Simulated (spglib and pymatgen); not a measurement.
**ZnS in R3m**

Space group R3m, hexagonal axes (No. 160); a = 3.8079 Å, b = 3.8079 Å, c = 46.7118 Å, α = 90.00°, β = 90.00°, γ = 120.00°

```json
[
 {"atom": "Zn", "site": "3a", "symmetry": "3m", "x": "0.0000", "y": "0.0000", "z": "0.7334"},
 {"atom": "Zn", "site": "3a", "symmetry": "3m", "x": "0.0000", "y": "0.0000", "z": "0.1333"},
 {"atom": "Zn", "site": "3a", "symmetry": "3m", "x": "0.0000", "y": "0.0000", "z": "0.5334"},
 {"atom": "Zn", "site": "3a", "symmetry": "3m", "x": "0.0000", "y": "0.0000", "z": "0.2667"},
 {"atom": "Zn", "site": "3a", "symmetry": "3m", "x": "0.0000", "y": "0.0000", "z": "0.0000"},
 {"atom": "S", "site": "3a", "symmetry": "3m", "x": "0.0000", "y": "0.0000", "z": "0.6833"},
 {"atom": "S", "site": "3a", "symmetry": "3m", "x": "0.0000", "y": "0.0000", "z": "0.0834"},
 {"atom": "S", "site": "3a", "symmetry": "3m", "x": "0.0000", "y": "0.0000", "z": "0.4834"},
 {"atom": "S", "site": "3a", "symmetry": "3m", "x": "0.0000", "y": "0.0000", "z": "0.2167"},
 {"atom": "S", "site": "3a", "symmetry": "3m", "x": "0.0000", "y": "0.0000", "z": "0.9500"}
]
```

**Question.** Expand the sites to the full conventional cell.

**Answer.** 30 atoms, in fractional coordinates:

| atom | x | y | z |
|---|---|---|---|
| Zn | 0.0000 | 0.0000 | 0.7334 |
| Zn | 0.3333 | 0.6667 | 0.4001 |
| Zn | 0.6667 | 0.3333 | 0.0667 |
| Zn | 0.0000 | 0.0000 | 0.1333 |
| Zn | 0.3333 | 0.6667 | 0.8000 |
| Zn | 0.6667 | 0.3333 | 0.4666 |
| Zn | 0.0000 | 0.0000 | 0.5334 |
| Zn | 0.3333 | 0.6667 | 0.2001 |
| Zn | 0.6667 | 0.3333 | 0.8667 |
| Zn | 0.0000 | 0.0000 | 0.2667 |
| Zn | 0.3333 | 0.6667 | 0.9334 |
| Zn | 0.6667 | 0.3333 | 0.6000 |
| Zn | 0.0000 | 0.0000 | 0.0000 |
| Zn | 0.3333 | 0.6667 | 0.6667 |
| Zn | 0.6667 | 0.3333 | 0.3333 |
| S | 0.0000 | 0.0000 | 0.6833 |
| S | 0.3333 | 0.6667 | 0.3500 |
| S | 0.6667 | 0.3333 | 0.0166 |
| S | 0.0000 | 0.0000 | 0.0833 |
| S | 0.3333 | 0.6667 | 0.7500 |
| S | 0.6667 | 0.3333 | 0.4167 |
| S | 0.0000 | 0.0000 | 0.4834 |
| S | 0.3333 | 0.6667 | 0.1501 |
| S | 0.6667 | 0.3333 | 0.8167 |
| S | 0.0000 | 0.0000 | 0.2167 |
| S | 0.3333 | 0.6667 | 0.8834 |
| S | 0.6667 | 0.3333 | 0.5500 |
| S | 0.0000 | 0.0000 | 0.9500 |
| S | 0.3333 | 0.6667 | 0.6167 |
| S | 0.6667 | 0.3333 | 0.2833 |

Coordinates from mp-13456 of the Materials Project (computed, not measured). By spglib and pymatgen, symprec 0.01 Å.
